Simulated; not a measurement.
**BaPtSb-type CmAgSi**

The computed numbers are results of PBE, scalar-relativistic (collinear spin) in a plane-wave PAW code at 420 eV, Γ-centred 10×10×10 mesh, 0.05 eV Gaussian smearing; PAW files: the program's generated set soft_2.

```
Cm Ag Si
1.0
     4.48243    0.00000    0.00000
    -2.24121    3.88189    0.00000
     0.00000    0.00000    3.66074
Cm Ag Si
1 1 1
Direct
  0.00000 0.00000 0.00000
  0.66667 0.33333 0.50000
  0.33333 0.66667 0.50000
```

The start was a prototype's sites filled with these elements, not a measured cell.

The geometry is fixed. Moments are started on Cm in several ways. q is the propagation vector of an order in a doubled cell, in units of this cell's reciprocal vectors; doubled cells take an equivalent mesh or are counted from a ferromagnetic run in the same cell, unless said otherwise. Energies count from the first row, the state in which the cell was relaxed.

The starts:
- ferromagnetic
- no spin polarisation
- antiparallel, q = (0, 0, 1/2)
- antiparallel, q = (0, 1/2, 0)
- antiparallel, q = (0, 1/2, 1/2)

Q: Which start ends lowest?

A: Lowest: ferromagnetic.

```csv
start,largest typed moment (μB),ΔE (meV/atom),gap on the mesh (eV),P (GPa),final spin moments (μB)
ferromagnetic,7.52,0.0,metal,-0.1,Cm 6.84
no spin polarisation,0.00,1660.7,metal,-5.0,none
"antiparallel, q = (0, 0, 1/2)",7.00,10.5,metal,-0.1,"Cm 6.76, -6.76"
"antiparallel, q = (0, 1/2, 0)",7.00,6.0,metal,-0.2,"Cm 6.80, -6.80"
"antiparallel, q = (0, 1/2, 1/2)",7.00,8.2,metal,-0.2,"Cm 6.78, -6.78"
```

The program noted a lower state or an instability beside: antiparallel, q = (0, 0, 1/2); antiparallel, q = (0, 1/2, 0); antiparallel, q = (0, 1/2, 1/2). The lower rows of the table may be what it saw.

The row without spin polarisation prices the pairing of the open shell's electrons, not a magnetic ordering energy.

Only orders that fit these small cells were tried, so the real crystal's order may be another.

Without a U the 5f levels of Cm lie too near the Fermi level, so their share of the states there, and what hangs on it, is overstated. Scalar-relativistic only: spin–orbit splittings of the heavy atoms' levels are missing. Site moments are of spin, integrated over atomic spheres.

The state of the open shells isn't shown to be the lowest.

Time and hardware: 7 of the runs behind this (inputs of 3 to 6 atoms) needed 17 s to 3 min of wall time each (median 78 s), on 2 threads (processor not recorded). Of these: PBE single point (5 runs, 3 to 6 atoms), 17 s to 2.5 min each; PBE fixed-volume relaxation (3 atoms), 78 s. Launch command: `dft run input.yaml --threads 2 --pin off --max-ram 3072MiB --backend cpu --events-out ev --progress --plain --runs-dir out`. Each time covers all that its run computed. The program was a development build.
